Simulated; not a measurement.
# KMnP (P4/nmm): electronic heat capacity from the density of states

These are results of DFT r2SCAN, scalar-relativistic, plane waves, PAW, not measurements.

Plane waves to 500 eV, a k mesh through Γ of 8×8×6 on the computed 6-atom cell and Gaussian smearing (0.10 eV); collinear spin from starting moments 0 0 4.66 4.66 0 0 μB.

Relaxed cell: P4/nmm, a = 4.351 Å, b = 4.351 Å, c = 7.603 Å, α = 90.00°, β = 90.00°, γ = 90.00°, 6 atoms in the primitive cell. Whether it is the stable form of this composition wasn't checked.

The density of states at the Fermi level is 1.625 states/eV in the cell of 6 atoms (2 formula units; both spins, tetrahedra on a 12×12×9 mesh). The run ends with a moment of 9.79 μB a cell (largest on a site 4.23 μB), and the figure is for this state; a paramagnetic sample can have a quite different one. Another magnetic order, if the compound takes it, can change N(E_F) and the shape of the cell a good deal, and may open a gap, where γ is close to zero.

**Question.** What Sommerfeld coefficient does this give?

**Answer.** Per formula unit N(E_F) = 0.813 states/eV. γ = (π²/3) k_B² N(E_F) N_A = 2.357 mJ/(mol K²) per state/eV, so γ = 1.9 mJ/(mol K²), a mole of formula units. This is the bare band result: a measured γ of the same phase and magnetic order is as a rule larger by a factor 1 + λ from phonons and spin fluctuations. N(E_F) at one energy is sensitive to the mesh where the density of states has sharp peaks.

The state reached may not be the lowest one. Only parallel moments were tried here.

Only this magnetic start was tried.

Cost: 1 run of about 5.6 core-minutes, on Intel Xeon Platinum 8259CL (Skylake/Cascade Lake) (shared hosts).